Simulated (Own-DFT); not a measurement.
# Computed records: GaAs (twinned zincblende, atoms displaced)

All values are calculated (Own-DFT development build). A calculation, not a measurement: plane-wave PBE density functional theory by an unreviewed code, no spin, of a simulated periodic cell, stress positive in tension, free energy of the whole cell less one offset for each atom, forces on such cells moved up to 12 meV/angstrom on a denser k mesh; offsets are fitted by least squares, one for each functional and potential file, so energies compare only between cells with the same atoms and settings and are not formation energies; the far tail of each file's local potential was reset to the Coulomb form; each entry is a single point on an unrelaxed cell, so the pressure reflects the starting lattice, mostly measured values (interpolated for alloys), from which strain is counted, and rises with the displacements; printed positions are rounded, which can move forces by about a meV/angstrom; the program, named Own-DFT, is a retired in-house code; no spin-orbit coupling; before rounding, a Quantum ESPRESSO 7.3.1 run of the same cell and cutoff gave forces within 1 meV/angstrom rms on each cell, which checks the program and not the settings.

Common to all runs: functional PBE; potential files PseudoDojo norm-conserving, scalar-relativistic, standard set; wave cutoff 42 hartree; occupations Fermi-Dirac; smearing width 0.1 eV; k mesh 4 x 4 x 2 centred on Gamma.

(1) GaAs (twinned zincblende, atoms displaced)

```
CELL_PARAMETERS angstrom
5.65330 -5.65330 0.00000
0.00000 5.65330 -5.65330
11.30660 11.30660 11.30660
ATOMIC_POSITIONS crystal
Ga 0.00014 0.00058 0.43797
As 0.00311 0.00831 0.05969
Ga 0.16349 0.32739 0.10554
As 0.16435 0.33135 0.22936
Ga 0.33478 0.17133 0.27128
As 0.33247 0.16472 0.39700
Ga 0.99272 0.49244 0.43798
As 0.99622 0.50462 0.06336
Ga 0.16725 0.83321 0.10204
As 0.16116 0.83129 0.22962
Ga 0.32284 0.66640 0.26998
As 0.33248 0.67183 0.39606
Ga 0.50705 0.00345 0.43644
As 0.49770 0.00333 0.06129
Ga 0.66631 0.32452 0.10565
As 0.66792 0.33249 0.23069
Ga 0.83958 0.17077 0.27449
As 0.83296 0.16626 0.39729
Ga 0.50596 0.50496 0.43810
As 0.49859 0.49536 0.06286
Ga 0.66725 0.83640 0.10415
As 0.66921 0.83349 0.22449
Ga 0.83125 0.66621 0.27148
As 0.82935 0.66357 0.39511
Ga 0.00449 0.00554 0.93851
As 0.99930 0.00718 0.56285
Ga 0.83137 0.66862 0.60697
As 0.82474 0.66172 0.72928
Ga 0.66852 0.83913 0.77214
As 0.66984 0.83747 0.89770
Ga 0.99472 0.49498 0.93746
As 0.99810 0.50297 0.56388
Ga 0.83283 0.16390 0.60400
As 0.83042 0.15893 0.72939
Ga 0.66507 0.33447 0.77344
As 0.66191 0.33478 0.89716
Ga 0.50128 0.00136 0.93527
As 0.49387 0.99988 0.56041
Ga 0.33484 0.66137 0.60202
As 0.33118 0.66608 0.73199
Ga 0.16243 0.83156 0.76863
As 0.16672 0.83142 0.89482
Ga 0.50108 0.50042 0.93781
As 0.50033 0.50137 0.56259
Ga 0.32479 0.16567 0.60303
As 0.32837 0.17126 0.72861
Ga 0.16853 0.33217 0.77128
As 0.16398 0.32733 0.89477
```

- free energy of cell above offsets: -19.182 eV
- pressure: 3.57 GPa
- stress xx: -3.34 GPa
- stress yy: -3.82 GPa
- stress zz: -3.54 GPa
- stress yz: -0.25 GPa
- stress xz: -0.09 GPa
- stress xy: -0.26 GPa

Force:
```
element  x (eV/Å)  y (eV/Å)  z (eV/Å)
     Ga    -0.061    -0.212     0.166
     As     0.133     0.141     1.008
     Ga     0.019     0.296    -0.735
     As     0.208     0.094    -0.122
     Ga    -0.013     -0.13     0.355
     As      0.08     0.014    -0.393
     Ga     0.476      0.25    -0.479
     As     0.079    -0.656     0.416
     Ga     0.122     0.662    -0.034
     As    -0.095     0.042    -0.647
     Ga     0.636    -0.526    -0.072
     As    -0.169    -0.357     0.309
     Ga    -0.458     0.375     0.213
     As     0.018    -0.497     0.343
     Ga     0.051     0.537    -0.408
     As      0.02    -0.086      0.05
     Ga    -0.777    -0.374     0.093
     As     0.119    -0.397      0.01
     Ga    -0.685       0.2     0.119
     As     0.282     0.246     0.012
     Ga    -0.521    -0.586    -0.361
     As     0.504     1.164     0.665
     Ga    -0.334    -0.032    -0.178
     As     0.455    -0.016      -0.2
     Ga    -0.371    -0.625      0.09
     As    -0.348    -0.436      0.58
     Ga     -0.16    -0.185    -0.371
     As     0.429     0.234    -0.031
     Ga    -0.187    -0.071     0.657
     As    -0.096    -0.346     0.027
     Ga     0.257    -0.104    -0.163
     As    -0.077     -0.11     0.185
     Ga    -0.337     0.742    -0.171
     As     0.193     0.494    -0.787
     Ga    -0.367    -0.478     0.133
     As     0.066    -0.399    -0.063
     Ga    -0.098     0.224     0.202
     As     0.486     0.079     0.315
     Ga     0.224     0.879    -0.024
     As    -0.251    -0.518    -0.458
     Ga     0.057     0.307    -0.051
     As    -0.185     0.115     0.014
     Ga    -0.254     0.488     -0.06
     As      0.15    -0.361     0.144
     Ga     0.586    -0.122    -0.055
     As     0.282    -0.789     0.286
     Ga    -0.414      0.46    -0.089
     As     0.329     0.368    -0.438
```

(2) GaAs (twinned zincblende, atoms displaced)

```
CELL_PARAMETERS angstrom
5.65330 -5.65330 0.00000
0.00000 5.65330 -5.65330
11.30660 11.30660 11.30660
ATOMIC_POSITIONS crystal
Ga 0.00340 0.00496 0.43356
As 0.00060 0.00501 0.06252
Ga 0.16281 0.33455 0.10599
As 0.16653 0.33271 0.22869
Ga 0.33352 0.16921 0.27155
As 0.33158 0.15778 0.39685
Ga 0.99988 0.51068 0.43343
As 0.00004 0.49569 0.06111
Ga 0.16606 0.83235 0.10505
As 0.16410 0.82960 0.23011
Ga 0.33228 0.66951 0.27204
As 0.33329 0.66364 0.39340
Ga 0.50183 0.00405 0.43936
As 0.50803 0.00298 0.06038
Ga 0.66736 0.34007 0.10469
As 0.66348 0.33813 0.23147
Ga 0.83364 0.16978 0.26936
As 0.83437 0.16637 0.39644
Ga 0.50207 0.49936 0.43898
As 0.50445 0.50425 0.06412
Ga 0.66294 0.83040 0.10502
As 0.67188 0.83802 0.22795
Ga 0.83144 0.67102 0.27118
As 0.83105 0.66814 0.39540
Ga 0.00487 0.00001 0.93618
As 0.01108 0.00763 0.56203
Ga 0.83243 0.65924 0.60108
As 0.82885 0.66433 0.72724
Ga 0.66251 0.82632 0.77090
As 0.66895 0.83845 0.89589
Ga 0.00037 0.50372 0.93736
As 0.00220 0.49935 0.56028
Ga 0.83062 0.16400 0.60470
As 0.84093 0.17501 0.72751
Ga 0.67552 0.33589 0.77185
As 0.66946 0.34185 0.89560
Ga 0.49011 0.99157 0.93639
As 0.49899 0.00142 0.56596
Ga 0.33926 0.66647 0.60571
As 0.33999 0.67637 0.73005
Ga 0.16360 0.83781 0.76802
As 0.16740 0.82784 0.89629
Ga 0.49236 0.49648 0.93837
As 0.50006 0.49789 0.55869
Ga 0.33864 0.17409 0.60465
As 0.32645 0.16347 0.73066
Ga 0.16439 0.32923 0.77080
As 0.16221 0.33112 0.89587
```

- free energy of cell above offsets: -19.086 eV
- pressure: 3.58 GPa
- stress xx: -3.81 GPa
- stress yy: -3.65 GPa
- stress zz: -3.29 GPa
- stress yz: -0.08 GPa
- stress xz: -0.49 GPa
- stress xy: 0.15 GPa

Force:
```
element  x (eV/Å)  y (eV/Å)  z (eV/Å)
     Ga     0.259     0.419      0.68
     As    -0.003    -0.238     0.352
     Ga     0.168    -0.533    -0.179
     As     0.282      0.39    -0.027
     Ga    -0.181      -0.1     0.344
     As     0.121     0.103      -0.9
     Ga      0.35    -0.393      0.69
     As     0.211     0.641    -0.149
     Ga    -0.012    -0.247    -0.327
     As     0.061     0.165     -0.36
     Ga    -0.084    -0.689    -0.246
     As     0.669     0.485     0.132
     Ga     0.065    -0.469     0.529
     As    -0.118     0.772     0.333
     Ga     0.164    -0.314     0.427
     As    -0.066    -0.532    -0.173
     Ga     0.127     0.274      0.16
     As    -0.307     0.164    -0.585
     Ga    -0.943    -0.505    -0.321
     As    -0.681     0.121      0.19
     Ga     0.249    -0.158    -0.522
     As    -0.289     0.502     0.263
     Ga     0.076    -0.138     0.046
     As    -0.198     0.226     -0.32
     Ga     -0.01     0.253     0.267
     As    -0.716     0.029     0.382
     Ga     0.326     0.298    -0.473
     As    -0.003    -0.186     -0.09
     Ga     0.645     0.177    -0.626
     As    -0.149    -0.273     0.341
     Ga     -0.18    -0.237     0.439
     As     0.203    -0.194     0.077
     Ga     0.159     -0.42    -0.422
     As     -0.28     0.026      0.87
     Ga    -0.549     0.251     0.051
     As    -0.238    -0.085     0.677
     Ga     0.749    -0.075    -0.781
     As    -0.213    -0.348     -0.09
     Ga    -0.373     0.089    -0.014
     As    -0.687    -0.075     0.635
     Ga     0.037    -0.013     0.721
     As    -0.713     0.034    -0.683
     Ga     0.246     -0.01    -0.451
     As     0.752     0.763      0.32
     Ga     0.038     0.145     0.377
     As      0.69    -0.396     -0.82
     Ga     0.383     0.336    -0.546
     As    -0.039    -0.035    -0.199
```

(3) GaAs (twinned zincblende, atoms displaced)

```
CELL_PARAMETERS angstrom
5.65330 -5.65330 0.00000
0.00000 5.65330 -5.65330
11.30660 11.30660 11.30660
ATOMIC_POSITIONS crystal
Ga 0.00453 0.99873 0.43543
As 0.99725 0.99922 0.06032
Ga 0.16505 0.33872 0.10574
As 0.16505 0.33393 0.22959
Ga 0.33462 0.17280 0.27098
As 0.33366 0.15619 0.39408
Ga 0.00179 0.49839 0.43754
As 0.00472 0.50852 0.06567
Ga 0.17248 0.82931 0.10449
As 0.17072 0.84003 0.22813
Ga 0.33545 0.67113 0.27194
As 0.33160 0.66382 0.39492
Ga 0.50060 0.99463 0.43580
As 0.49926 0.00048 0.06368
Ga 0.67058 0.33268 0.10357
As 0.67075 0.34158 0.23056
Ga 0.83113 0.16629 0.26944
As 0.83684 0.16762 0.39815
Ga 0.49739 0.50130 0.43676
As 0.50359 0.50504 0.06451
Ga 0.67578 0.84082 0.10194
As 0.66359 0.83772 0.23097
Ga 0.83442 0.67065 0.27021
As 0.83404 0.66990 0.39728
Ga 0.99920 0.00494 0.94026
As 0.00070 0.00199 0.56083
Ga 0.84055 0.66512 0.59890
As 0.83226 0.66267 0.72759
Ga 0.66362 0.83013 0.77243
As 0.66441 0.83800 0.89826
Ga 0.99474 0.50108 0.93811
As 0.99815 0.50139 0.56355
Ga 0.83811 0.16990 0.60429
As 0.83186 0.16257 0.72773
Ga 0.66898 0.33169 0.76955
As 0.66052 0.33288 0.89565
Ga 0.49953 0.99537 0.93838
As 0.50130 0.00154 0.56464
Ga 0.33197 0.66862 0.60634
As 0.33595 0.66904 0.73112
Ga 0.16376 0.84016 0.77064
As 0.15866 0.83223 0.89517
Ga 0.49780 0.49431 0.93860
As 0.49941 0.49651 0.56300
Ga 0.33604 0.16965 0.60450
As 0.32964 0.15935 0.73135
Ga 0.16739 0.32903 0.77093
As 0.15872 0.32491 0.89540
```

* free energy of cell above offsets: -19.150 eV
* pressure: 3.59 GPa
* stress xx: -3.26 GPa
* stress yy: -3.71 GPa
* stress zz: -3.79 GPa
* stress yz: 0.08 GPa
* stress xz: 0.21 GPa
* stress xy: -0.04 GPa

Force:
```
element  x (eV/Å)  y (eV/Å)  z (eV/Å)
     Ga     0.131     0.345    -0.044
     As     1.407     0.208     0.221
     Ga     0.032    -0.563     0.136
     As     0.147     0.193    -0.117
     Ga    -0.029    -0.299    -0.041
     As      0.33     0.519    -0.515
     Ga    -0.073      0.36    -0.076
     As     -0.76    -0.671     0.173
     Ga    -0.046      0.91     -0.54
     As     0.045     0.159      0.24
     Ga    -0.522    -0.051    -0.004
     As     0.047     0.102      0.06
     Ga     0.488     0.281     0.254
     As     0.143    -0.287    -0.195
     Ga     0.087     0.584     0.042
     As    -0.419    -0.315     0.101
     Ga     0.481     0.539     0.085
     As    -0.477    -0.452    -0.256
     Ga      0.03    -0.389     0.503
     As    -0.207    -0.119      0.23
     Ga    -0.079     0.599     0.626
     As    -0.186    -0.788    -0.194
     Ga     0.356     0.267    -0.126
     As    -0.362    -0.521     0.152
     Ga    -0.646    -0.653    -0.043
     As      0.26     -0.09     0.037
     Ga    -0.049     1.335     0.096
     As    -0.194     0.101     -0.33
     Ga     0.287     -0.23    -0.075
     As    -0.065    -0.873      0.34
     Ga     0.048    -0.219     0.111
     As     0.318    -1.005     0.007
     Ga    -0.274    -0.032     0.156
     As     0.352     0.065      0.17
     Ga     0.016     0.133     0.127
     As     0.146    -0.498     0.207
     Ga    -0.515     0.662    -0.333
     As    -0.244    -0.347    -0.211
     Ga     0.142    -0.248     0.042
     As    -0.404     0.241     0.254
     Ga    -0.163    -0.477     0.963
     As     0.432     0.033     -0.01
     Ga    -0.261     0.524    -0.314
     As    -0.003     0.306    -0.455
     Ga    -0.136     0.101     0.451
     As     0.136     -0.12    -1.108
     Ga    -0.177     0.246    -0.214
     As      0.43     0.435    -0.584
```

(4) GaAs (twinned zincblende, atoms displaced)

```
CELL_PARAMETERS angstrom
5.65330 -5.65330 0.00000
0.00000 5.65330 -5.65330
11.30660 11.30660 11.30660
ATOMIC_POSITIONS crystal
Ga 0.99613 0.99828 0.43776
As 0.00239 0.00628 0.06310
Ga 0.16012 0.32789 0.10333
As 0.16609 0.33188 0.22979
Ga 0.32758 0.16433 0.27074
As 0.33668 0.16821 0.39327
Ga 0.00356 0.49702 0.43670
As 0.01053 0.50584 0.06253
Ga 0.16902 0.83041 0.10678
As 0.16435 0.83182 0.22731
Ga 0.33122 0.66002 0.26926
As 0.33108 0.66834 0.39559
Ga 0.49791 0.99347 0.43961
As 0.50356 0.00207 0.06123
Ga 0.66123 0.32945 0.10487
As 0.67114 0.34070 0.22865
Ga 0.83744 0.16362 0.27258
As 0.82510 0.16618 0.39484
Ga 0.50348 0.50792 0.43690
As 0.49789 0.49276 0.05996
Ga 0.66460 0.83095 0.10135
As 0.67424 0.84059 0.22902
Ga 0.84068 0.67112 0.27200
As 0.84026 0.67781 0.39616
Ga 0.99945 0.99423 0.93899
As 0.00392 0.00321 0.56184
Ga 0.83097 0.67362 0.60742
As 0.84143 0.67438 0.72880
Ga 0.67217 0.83740 0.77190
As 0.65851 0.83008 0.89635
Ga 0.99466 0.49785 0.93524
As 0.99655 0.50535 0.56434
Ga 0.83818 0.16920 0.60548
As 0.83731 0.17215 0.72860
Ga 0.67094 0.33698 0.77035
As 0.67177 0.33527 0.89483
Ga 0.49851 0.00291 0.93474
As 0.50312 0.00779 0.56307
Ga 0.33570 0.66813 0.60356
As 0.34030 0.66569 0.73058
Ga 0.17070 0.83151 0.76993
As 0.16139 0.82651 0.89591
Ga 0.49326 0.50182 0.93746
As 0.50458 0.50658 0.56326
Ga 0.33160 0.16949 0.60413
As 0.33403 0.16375 0.73142
Ga 0.16550 0.32549 0.77012
As 0.16665 0.32766 0.89707
```

- free energy of cell above offsets: -19.186 eV
- pressure: 3.56 GPa
- stress xx: -3.74 GPa
- stress yy: -3.51 GPa
- stress zz: -3.42 GPa
- stress yz: 0 GPa
- stress xz: 0.02 GPa
- stress xy: -0.56 GPa

Force:
```
element  x (eV/Å)  y (eV/Å)  z (eV/Å)
     Ga     0.343     0.094    -0.906
     As    -0.157    -0.574     0.856
     Ga     0.677     0.201    -0.325
     As    -0.288    -0.263    -0.131
     Ga     0.308    -0.568      -0.3
     As     0.308     0.569     0.452
     Ga    -0.141     0.699     0.078
     As    -0.893     0.296     0.238
     Ga    -0.364    -0.167    -0.861
     As     0.796     0.112     0.304
     Ga     0.435     0.235    -0.505
     As    -0.064     -0.44    -0.044
     Ga    -0.277     0.319    -0.524
     As    -0.287     0.128     0.152
     Ga     0.545    -0.387     -0.42
     As    -0.012     0.025     0.672
     Ga    -0.467     0.384    -0.622
     As     0.522     -0.15     0.329
     Ga     -0.09    -0.314     0.208
     As     0.293     0.651     0.156
     Ga     0.271     0.032     0.266
     As    -0.622    -0.301     0.426
     Ga     -0.44     0.224    -0.039
     As    -0.282    -0.526     0.714
     Ga     -0.34     0.139    -0.116
     As    -0.105      0.29     0.158
     Ga    -0.081    -0.479    -0.304
     As    -0.012     0.324     0.509
     Ga     0.006     0.014    -0.084
     As     0.483    -0.254    -0.327
     Ga     0.809    -0.268     0.421
     As     0.044    -0.334    -0.042
     Ga    -0.221    -0.075    -0.327
     As    -0.079     0.027     0.396
     Ga    -0.023     0.106    -0.158
     As    -0.659     0.574    -0.067
     Ga     0.032     0.198     0.247
     As     0.173    -0.039     0.405
     Ga     -0.01     0.462    -0.028
     As    -0.338    -0.147    -0.035
     Ga     0.256    -0.016     0.233
     As     0.024    -0.111    -0.494
     Ga     0.112    -0.701     0.053
     As     -0.29    -0.148     0.142
     Ga     0.415       0.1     0.014
     As    -0.093    -0.428    -0.429
     Ga     0.448     0.443    -0.132
     As    -0.666     0.043    -0.208
```

(5) GaAs (twinned zincblende, atoms displaced)

```
CELL_PARAMETERS angstrom
5.65330 -5.65330 0.00000
0.00000 5.65330 -5.65330
11.30660 11.30660 11.30660
ATOMIC_POSITIONS crystal
Ga 0.99689 0.00014 0.43907
As 0.00223 0.00231 0.06526
Ga 0.16262 0.33763 0.10173
As 0.17516 0.34137 0.22913
Ga 0.33239 0.16015 0.27240
As 0.33560 0.17076 0.39467
Ga 0.00006 0.50562 0.43714
As 0.99848 0.49787 0.06272
Ga 0.17073 0.83584 0.10293
As 0.16769 0.83705 0.23113
Ga 0.33240 0.66716 0.26901
As 0.33270 0.66825 0.39515
Ga 0.49705 0.99984 0.43629
As 0.49279 0.00059 0.06070
Ga 0.66459 0.33661 0.10453
As 0.66364 0.32461 0.22815
Ga 0.82886 0.16306 0.27140
As 0.82999 0.16648 0.39445
Ga 0.49650 0.49439 0.43583
As 0.49417 0.49649 0.06525
Ga 0.67319 0.83914 0.10262
As 0.66724 0.83501 0.23094
Ga 0.83417 0.66798 0.26958
As 0.83026 0.66665 0.39662
Ga 0.98915 0.99038 0.93629
As 0.99837 0.00853 0.56236
Ga 0.83502 0.66933 0.60054
As 0.83276 0.66487 0.72819
Ga 0.66591 0.83134 0.77232
As 0.66493 0.84187 0.89696
Ga 0.00384 0.50319 0.93949
As 0.99589 0.49612 0.56535
Ga 0.83229 0.16818 0.60448
As 0.83724 0.16343 0.72539
Ga 0.66073 0.33175 0.76926
As 0.67057 0.33245 0.89509
Ga 0.50122 0.99952 0.93797
As 0.50204 0.00215 0.56270
Ga 0.32936 0.66328 0.60505
As 0.33094 0.66345 0.72717
Ga 0.16899 0.83495 0.76939
As 0.16744 0.83831 0.89710
Ga 0.50108 0.49678 0.94033
As 0.50318 0.50055 0.56136
Ga 0.33061 0.17142 0.60522
As 0.33182 0.17028 0.72686
Ga 0.16761 0.33547 0.77223
As 0.16822 0.34164 0.89585
```

- free energy of cell above offsets: -19.127 eV
- pressure: 3.58 GPa
- stress xx: -3.71 GPa
- stress yy: -3.69 GPa
- stress zz: -3.34 GPa
- stress yz: -0.14 GPa
- stress xz: -0.12 GPa
- stress xy: -0.03 GPa

Force:
```
element  x (eV/Å)  y (eV/Å)  z (eV/Å)
     Ga    -0.163    -0.249    -0.431
     As    -0.349    -0.479    -0.418
     Ga     0.548     0.149     0.733
     As    -0.704    -0.236     0.586
     Ga    -0.058     0.253    -0.776
     As    -0.311     0.112     0.683
     Ga     0.067    -0.126     0.432
     As    -0.121     0.613     -0.25
     Ga     -0.01     0.457     0.617
     As    -0.563    -0.619    -0.048
     Ga     0.358      0.31     0.057
     As    -0.084    -0.175      0.07
     Ga     0.235     0.057     0.067
     As     0.943    -0.243     0.031
     Ga    -0.072    -0.265     0.293
     As     0.244     0.463    -0.311
     Ga     0.499    -0.369    -0.484
     As     0.401     0.224     0.035
     Ga     0.209     0.459    -0.325
     As     0.218    -0.033    -0.608
     Ga    -0.254     0.608     0.472
     As    -0.433    -0.439     -0.23
     Ga    -0.066     0.007     0.502
     As    -0.121    -0.153    -0.322
     Ga     0.869     0.434     -0.57
     As     0.222    -0.376     0.344
     Ga     0.334     0.476     0.132
     As     -0.03     0.058     -0.19
     Ga    -0.223    -0.201    -0.274
     As    -0.447    -0.741     0.749
     Ga    -0.405    -0.032     -0.37
     As    -0.124    -0.371    -0.691
     Ga    -0.373    -0.024     0.024
     As     0.347     0.983     0.541
     Ga     0.366    -0.523     0.036
     As    -0.059       0.2    -0.119
     Ga    -0.303     0.493    -0.431
     As    -0.401     0.267     0.189
     Ga     0.003    -0.384    -0.499
     As      0.59     0.335      0.12
     Ga    -0.021     0.171     0.152
     As    -0.284     -0.49    -0.069
     Ga    -0.125    -0.141    -0.418
     As    -0.271     0.315    -0.034
     Ga    -0.147    -0.657    -0.186
     As     0.244     0.298     0.556
     Ga    -0.292    -0.048    -0.071
     As     0.116    -0.365     0.704
```
